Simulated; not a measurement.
Total density of states per atom from plane-wave PAW r²SCAN, in 0.25 eV bins, energy from the Fermi level:

```
E (eV) | states/eV/atom
    -6.45 |  0.00
    -6.20 |  0.01
    -5.95 |  0.02
    -5.70 |  0.03
    -5.45 |  0.05
    -5.20 | ## 0.70
    -4.95 | ############################## 13.4
    -4.70 |  0.12
    -4.45 |  0.13
    -4.20 | # 0.27
    -3.95 | ## 0.69
    -3.70 | ### 1.21
    -3.45 | #### 1.65
    -3.20 | ##### 2.23
    -2.95 | #### 1.68
    -2.70 | ###### 2.53
    -2.45 | ###### 2.83
    -2.20 | ##### 2.34
    -1.95 | ##### 2.41
    -1.70 | #### 1.79
    -1.45 | ### 1.24
    -1.20 | ## 0.68
    -0.95 | # 0.49
    -0.70 | # 0.48
    -0.45 | # 0.44
    -0.20 | # 0.41
     0.05 | # 0.35
     0.30 | # 0.48
     0.55 | # 0.61
     0.80 | # 0.66
     1.05 | ## 0.76
     1.30 | ## 0.94
     1.55 | ### 1.16
     1.80 | #### 1.92
     2.05 | ############## 6.21
     2.30 | ################ 7.09
     2.55 | #### 1.72
     2.80 | ### 1.26
     3.05 | ## 0.69
     3.30 | # 0.65
     3.55 | ## 0.82
     3.80 | # 0.66
     4.05 | # 0.56
     4.30 | # 0.55
     4.55 | # 0.62
     4.80 | # 0.57
```

### Question
Which of these materials gives this?
A) NdTl, CsCl type
B) NiAsRh, P4/nmm (Ni on 2a, Rh on 2c, As on 2c)
C) GdRh, CsCl type
D) In2Rh3S2, R-3m (In on 3a, In on 3b, Rh on 9d, S on 6c)

### Answer
C, GdRh, CsCl type. Within 0.5 eV of the Fermi level: Rh 4d 43 %, Gd 5d 36 %, Rh 5s 10 %. Projections are on Löwdin-orthogonalised atomic valence shells; empty p or d shells of many metals are not among them.

Space group Pm-3m (CsCl type). The workflow started from an entry of the Crystallography Open Database (COD). Whether it is the stable phase at ambient conditions was not checked. The r²SCAN relaxation kept the symmetry of its start; its stability against distortions is not shown here. Spin order of the final state: ferromagnetic, the only order run, not a proven ground state. The 4f shell is in the valence, and the state reached may lie above the lowest one. Other orbital occupations within this spin state were not tried. No Hubbard U is applied. Scalar-relativistic: spin–orbit coupling is off unless named, which matters more the heavier the elements.

Potentials: the later of the program's two PAW sets.
